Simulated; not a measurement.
CuAu (L1₀ or tetragonal B2, space group No. 123) at seven volumes, the unnamed program at the PBEsol level (PAW), shape and atoms relaxed at each. One row is withheld.

| V (Å³/atom) | P (GPa) |
|---|---|
| 12.931 | 20.67 |
| 13.357 | 12.45 |
| 13.783 | 5.66 |
| 14.210 | 0.00 |
| 14.636 | ? |
| 15.062 | -8.55 |
| 15.488 | -11.72 |

**Question.** Fit the shown pressures and predict the withheld one.

**Answer.** P = (3/2)B₀(x^(7/2) − x^(5/2))[1 + (3/4)(B′ − 4)(x − 1)] with x = (V₀/V)^(2/3). Least squares on the six rows gives V₀ = 14.210 Å³/atom, B₀ = 171 GPa, B′ = 5.27. At V = 14.636, x = 0.9805 and P = -4.67 GPa. The run itself gave -4.69 GPa.

Space group P4/mmm (L1₀ or tetragonal B2). Symmetry was held in the PBEsol relaxation; of distortions, only those at the zone centre were tested. The run is not spin-polarised. Scalar-relativistic: spin–orbit coupling is off unless named, which matters more the heavier the elements.

Potentials: the earlier of the program's two PAW sets. The files were generated under PBE; for other functionals the program regenerates the frozen cores, and for LDA and PBEsol the local potential too.
